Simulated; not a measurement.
AlN (rock salt, Fm-3m), PBE in a plane-wave PAW code. The conduction-band minimum lies at X, with 3 equivalent valleys. Second derivatives d²E/dk² of the lowest band at one valley (eV·Å²), along Cartesian directions:

```tsv
direction	d²E/dk²
[100]	13.22
[010]	22.98
[001]	22.98
[110]	18.10
[101]	18.10
[011]	22.93
```

**Question.** Find the principal effective masses, the density-of-states mass and the conductivity mass.

**Answer.** Off-diagonal terms follow from H_xy = H[110] − (H_xx + H_yy)/2, and m*/mₑ = 7.620 eV·Å² over each eigenvalue: 0.33, 0.33, 0.58. One valley's DOS mass (m₁m₂m₃)^(1/3) = 0.40, conductivity mass 3/(Σ 1/mᵢ) = 0.39 mₑ.

**Question.** What effective density of states Nc follows at 300 K for parabolic valleys?

**Answer.** Nc = 2.509e19 × 3 × (0.40)^(3/2) ≈ 1.9e19 cm⁻³.

This is a known high-pressure phase of the composition, computed here at zero pressure and temperature. The cell was relaxed with PBE under the symmetry of its start; its stability against distortions is not shown here.

Potentials: the later of the program's two PAW sets.

Edges and masses are those of Kohn–Sham bands, whose gap is no quasiparticle gap.
